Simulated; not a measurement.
Density of states of a Ge$_{5}$Pt$_{12}$ cell (a crystal with Ge atoms taken out, relaxed), per eV and atom, broadened by Gaussian smearing of width 0.1 eV and averaged over bins of 0.2 eV, from 8 eV under the Fermi level at most up to where the solved bands end.

Theory: DFT PBE, scalar-relativistic, plane waves, PAW.

Settings: cutoff 420 eV, Γ-centred mesh 6×6×4 on the computed 17-atom cell, Gaussian smearing of 0.10 eV; no spin polarisation.

```
Ge Pt
1.0
    -3.11440   -5.63108    0.04550
    -3.14901    5.64512    0.02334
     0.07300    0.00818   -7.87041
Ge Pt
5 12
Direct
  0.32648 0.63965 0.58256
  0.31025 0.76119 0.97726
  0.64261 0.29978 0.37860
  0.97418 0.97333 0.23181
  0.98044 0.98016 0.76027
  0.32610 0.38722 0.26246
  0.39878 0.34116 0.75711
  0.54849 0.89047 0.26454
  0.60950 0.03564 0.75714
  0.03411 0.62442 0.23235
  0.94179 0.57177 0.75850
  0.96341 0.24249 0.50690
  0.02493 0.29119 0.98341
  0.25662 0.97081 0.50567
  0.58189 0.25200 0.05634
  0.72251 0.69177 0.50157
  0.68515 0.70919 0.98713
```

```csv
E − E_F (eV),total,Pt 5d,Ge 4p,Pt 6s,Ge 4s
-7.55,0.020,0.004,0.006,0.009,0.000
-7.35,0.147,0.033,0.046,0.061,0.005
-7.15,0.225,0.059,0.072,0.082,0.007
-6.95,0.342,0.109,0.111,0.103,0.012
-6.75,0.475,0.170,0.152,0.128,0.016
-6.55,0.485,0.190,0.151,0.121,0.014
-6.35,0.509,0.224,0.152,0.112,0.014
-6.15,0.593,0.295,0.164,0.112,0.014
-5.95,0.569,0.311,0.147,0.094,0.010
-5.75,0.641,0.398,0.147,0.084,0.006
-5.55,0.755,0.515,0.162,0.066,0.005
-5.35,1.003,0.729,0.193,0.065,0.007
-5.15,1.165,0.904,0.182,0.063,0.008
-4.95,1.225,0.996,0.156,0.055,0.008
-4.75,1.349,1.127,0.139,0.060,0.010
-4.55,1.392,1.184,0.126,0.057,0.010
-4.35,1.493,1.285,0.123,0.056,0.011
-4.15,1.438,1.241,0.116,0.050,0.011
-3.95,1.500,1.303,0.114,0.049,0.013
-3.75,1.393,1.221,0.094,0.043,0.012
-3.55,1.349,1.189,0.089,0.039,0.012
-3.35,1.349,1.200,0.083,0.035,0.011
-3.15,1.297,1.157,0.079,0.033,0.010
-2.95,1.304,1.161,0.078,0.033,0.011
-2.75,1.283,1.149,0.071,0.033,0.010
-2.55,1.432,1.296,0.068,0.035,0.012
-2.35,1.430,1.302,0.063,0.033,0.011
-2.15,1.471,1.345,0.061,0.033,0.012
-1.95,1.557,1.420,0.066,0.036,0.013
-1.75,1.373,1.245,0.061,0.032,0.012
-1.55,1.256,1.138,0.053,0.031,0.013
-1.35,1.170,1.056,0.050,0.032,0.013
-1.15,1.150,1.026,0.054,0.036,0.014
-0.95,1.197,1.061,0.060,0.039,0.017
-0.75,0.899,0.774,0.058,0.033,0.016
-0.55,0.744,0.596,0.070,0.036,0.022
-0.35,0.665,0.497,0.080,0.040,0.026
-0.15,0.473,0.322,0.074,0.033,0.023
0.05,0.431,0.276,0.074,0.034,0.025
0.25,0.340,0.196,0.070,0.032,0.022
0.45,0.313,0.168,0.072,0.028,0.024
0.65,0.360,0.179,0.085,0.037,0.034
0.85,0.393,0.188,0.094,0.047,0.038
1.05,0.401,0.185,0.096,0.056,0.041
```

The columns after the total are the largest Löwdin projections on the valence shells of the potentials, so they needn't add up, and the weight of a shell that a potential lacks goes to other orbitals. The cell has no gap on the mesh.

Spin-orbit coupling is left out, which matters for the bands of heavy elements.

Cost: 2 runs of about 21 core-minutes in all (earlier runs that led there not counted), on Arm Neoverse V2 (shared hosts).